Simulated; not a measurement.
PdCl₂ (space group Pnnm)

```yaml
crystal:
  lattice:
    - [3.81158, 0.00000, 0.00000]
    - [0.00000, 3.36099, 0.00000]
    - [-0.00415, 0.00000, 11.30923]
  atoms:
    - { symbol: Pd, position: [0.00000, 0.50000, 0.00000] }
    - { symbol: Pd, position: [0.50000, 0.00000, 0.50000] }
    - { symbol: Cl, position: [0.37178, 0.50000, 0.36898] }
    - { symbol: Cl, position: [0.62822, 0.50000, 0.63102] }
    - { symbol: Cl, position: [0.12814, 0.00000, 0.86900] }
    - { symbol: Cl, position: [0.87186, 0.00000, 0.13100] }
```

The slice is a (-1 1 0) plane (indices of the conventional cell) through the point (0.872, 0.000, 0.131) (fractional), spanned by u = [010] and v = [101] in vectors of this cell: u (3.36 Å) and v (11.93 Å, at 90° to u). It covers one period; positions are fractions (u, v).

Method: PBEsol (plane waves to 420 eV, PAW, scalar-relativistic). k mesh 9×10×3. Inside the PAW spheres the values are not all-electron values, and peaks at nuclei hang on which shells count as valence. PdCl2 is run without spin polarisation and with no Hubbard U. PdCl2 was relaxed with its symmetry unable to fall. The relaxation of PdCl2 began in P2/m and ended in this group.

Task: Sketch the electron localisation function (ELF) on this plane as a map.

Result: 
```
|xx99882211228899|
|7777222244222277|
|1111113344331111|
|0000112233221100|
|0000001111110000|
|0000000000000000|
|0000000000000000|
|0000000000000000|
|0000002244220000|
|0000448899884400|
|0011779999997711|
|1111558899885511|
|2211224455442211|
|4433221100112233|
|4433221100112233|
|2222114455441122|
|1111448899884411|
|0011669999996611|
|0000558899885500|
|0000002244220000|
|4422000000000022|
|9999660000006699|
|xx99883300338899|
|xxxx8833003388xx|
```
Scale: ten equal steps from 0.01 (start of '0') to 0.91 (end of '9'), in the order '0123456789'. Values: electron localisation function (ELF). The map has 8 points along u (two characters each, u = 0 at the left) and 24 along v (v = 0 in the bottom row). Points within 0.5 Å of a nucleus are blanked (x), as the pseudised field means little there.
